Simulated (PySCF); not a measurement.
**F2Ga (SMILES [F][Ga][F], multiplicity 2): properties at several levels of theory**

```tsv
quantity	value	level	conditions
dipole moment	2.34 D	PBE/def2-TZVPD, PySCF	[1]
dipole moment	2.40 D	r2SCAN/def2-TZVPD, PySCF	[2]
dipole moment	2.44 D	r2SCAN/def2-TZVPD, PySCF	[1]
mean static polarisability	32.8 bohr³	PBE/def2-TZVPD, PySCF	[1]
mean static polarisability	31.0 bohr³	r2SCAN/def2-TZVPD, PySCF	[1]
mean static polarisability	31.1 bohr³	r2SCAN/def2-TZVPD, PySCF	[2]
```

[1] gas phase, geometry r2SCAN-D4/def2-TZVP. [2] gas phase, geometry ωB97X-D3(BJ)/def2-TZVP.

Read each number with its level of theory.
